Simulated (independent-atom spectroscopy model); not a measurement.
**LiF: calculated X-ray and electron spectroscopy data**

Density 2.64 g/cm³ (nominal value); formula mass 25.9 g/mol; mass fractions Li 26.8 %, F 73.2 %.

**Microprobe k-ratios.** k-ratios are calculated against notional pure-element standards by Monte Carlo with 8000 tracks; absorption is included, secondary fluorescence is not, and H to Be give no line. Absorption of lines under 1 keV comes from tables that are poor there, so their k-ratios are uncertain by tens of per cent; lines near an edge of the matrix are ill-defined too.

Beam 10 keV at normal incidence, take-off angle 52.5°.

```tsv
line	mass share (%)	k-ratio	k / mass fraction	escaping fraction	mean depth (nm)
F Kα	73.2	0.710	0.97	0.88	410
```

**Electron backscattering and penetration.** Simulated by single-scattering Monte Carlo in a thick homogeneous target (6000 tracks per energy, so values carry statistical noise): Dirac partial-wave elastic cross sections of free atoms and continuous slowing down by the Joy-Luo formula, without straggling or secondary electrons. Tracks are followed down to 3 % of the beam energy or 100 eV, whichever is larger.

Beam tilt 0° from the normal.

| beam (keV) | backscatter coefficient | mean exit energy / beam energy | depth holding 99 % of tracks (nm) | median deposition depth (nm) | radius holding 90 % of exits (nm) |
| --- | --- | --- | --- | --- | --- |
| 2 | 0.09 | 0.60 | 68 | 29 | 37 |
| 7 | 0.07 | 0.56 | 550 | 240 | 340 |
| 30 | 0.06 | 0.57 | 7000 | 3100 | 4400 |

**Microprobe k-ratios.** Simulated microprobe data: single-scattering Monte Carlo (8000 tracks, Dirac elastic cross sections, Joy-Luo stopping), k-ratios against notional pure-element standards, absorption on the way out, no fluorescence or Coster-Kronig feeding. H to Be give no line. Absorption of lines under 1 keV comes from tables that are poor there, so their k-ratios are uncertain by tens of per cent; lines near an edge of the matrix are ill-defined too.

Beam 15 keV at normal incidence, take-off angle 40°.

```
line  mass share (%)  k-ratio  k / mass fraction  escaping fraction  mean depth (nm)
F Kα            73.2    0.709               0.97               0.73              870
```

Time and hardware: 3 timed runs behind this needed 0.17 to 0.53 s of wall time each, on one thread of Intel Xeon at 2.6 GHz (Ice Lake). The hosts were shared with other jobs, which can slow a run.
